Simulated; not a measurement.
CrN:
```yaml
crystal:
  lattice:
    - [2.96585, 0.00000, 0.00000]
    - [0.00000, 4.01519, 0.00000]
    - [0.00000, 0.00000, 5.62054]
  atoms:
    - { symbol: Cr, position: [0.50000, 0.50000, 0.84937] }
    - { symbol: Cr, position: [0.00000, 0.00000, 0.15063] }
    - { symbol: Cr, position: [0.50000, 0.50000, 0.34937] }
    - { symbol: Cr, position: [0.00000, 0.00000, 0.65063] }
    - { symbol: N, position: [0.00000, 0.50000, 0.10520] }
    - { symbol: N, position: [0.50000, 0.00000, 0.89480] }
    - { symbol: N, position: [0.50000, 0.00000, 0.39480] }
    - { symbol: N, position: [0.00000, 0.50000, 0.60520] }
```
The run is spin-polarised; directions of the spins, atom by atom: ↓ ↓ ↑ ↑ 0 0 0 0.

This is the PBEsol-relaxed structure.

Task: All from PBEsol in a plane-wave PAW code, unless another level is named. Estimate the electronic character.

Result: metallic (no gap).

Task: Predict the formation energy from the elements (no fitted shifts).

Result: -0.59 eV/atom.

Task: And the density of states at the Fermi level?

Result: 0.25 states/eV per atom (mean over ±0.08 eV).

Space group Pmmn. The first step of the workflow began from a Materials Project structure, measured or hypothetical; the Crystallography Open Database copy checked does not list it. COD files the formula under space group No. 225. Its standing as an ambient phase is unchecked. Symmetry was held in the PBEsol relaxation, as lowered by the spin order; its stability against distortions is not shown here. Spin order of the final state: antiferromagnetic, chosen from 5 collinear starts compared on coarse meshes (ties went to the first, and starts can fall back to one state), not a proven ground state. No Hubbard U is applied. The references are the lowest solids computed at this level, not always the standard phases (solids in place of the gases).

Potentials: the later of the program's two PAW sets.
